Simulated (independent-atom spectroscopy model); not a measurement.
## X-ray reflectivity of PbS / MgO

Simulated: specular X-ray reflectivity by Parratt recursion with Névot-Croce roughness and Henke factors; no beam divergence or background; θ is the grazing angle of incidence, not 2θ. Photon energy 8047.8 eV; layers from the top.

```tsv
layer	density (g/cm³)	thickness (nm)	roughness of its top (nm)
PbS	7.12	2.39	0.8
MgO	3.58	substrate	0.65
```

```
θ (°)  log₁₀ R
  0.1    -0.02
 0.15    -0.04
  0.2    -0.06
 0.25    -0.09
  0.3    -0.72
 0.35    -1.14
  0.4    -1.41
 0.45    -1.62
  0.5    -1.80
 0.55    -1.96
  0.6    -2.11
 0.65    -2.25
  0.7    -2.38
 0.75    -2.52
  0.8    -2.65
 0.85    -2.78
  0.9    -2.92
 0.95    -3.05
    1    -3.19
 1.05    -3.33
  1.1    -3.48
 1.15    -3.63
  1.2    -3.78
 1.25    -3.95
  1.3    -4.11
 1.35    -4.29
  1.4    -4.47
 1.45    -4.66
  1.5    -4.87
 1.55    -5.09
  1.6    -5.32
 1.65    -5.58
  1.7    -5.86
 1.75    -6.19
  1.8    -6.56
 1.85    -7.03
  1.9    -7.60
 1.95    -7.88
    2    -7.59
 2.05    -7.36
```

The reflectivity stays below one half from 0.3° on. Away from its ends the grid shows 1 minimum deeper than 0.02 in log₁₀ R, and log₁₀ R is -7.4 at 2.05°.
